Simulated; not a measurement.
TiNi (CsCl type, Pm-3m) at seven volumes, DFT-PBEsol with PAW potentials, scaled uniformly. One row is withheld.

```tsv
V (Å³/atom)	P (GPa)
11.929	20.22
12.323	?
12.716	5.71
13.109	-0.01
13.503	-4.90
13.896	-9.08
14.289	-12.65
```

Task: Fit the shown pressures and predict the withheld one.

Result: P = (3/2)B₀(x^(7/2) − x^(5/2))[1 + (3/4)(B′ − 4)(x − 1)] with x = (V₀/V)^(2/3). Least squares on the six rows gives V₀ = 13.109 Å³/atom, B₀ = 176 GPa, B′ = 4.20. At V = 12.323, x = 1.0421 and P = 12.39 GPa. The run itself gave 12.40 GPa.

The starting cell is a Materials Project entry. This ordered CsCl-type cell is the austenite of the shape-memory alloy, its high-temperature phase; on cooling it turns into a monoclinic martensite (space group No. 11). The static runs here leave out temperature. Symmetry was held in the PBEsol relaxation; of distortions, only those at the zone centre were tested. The run is not spin-polarised.

Potentials: the later of the program's two PAW sets.
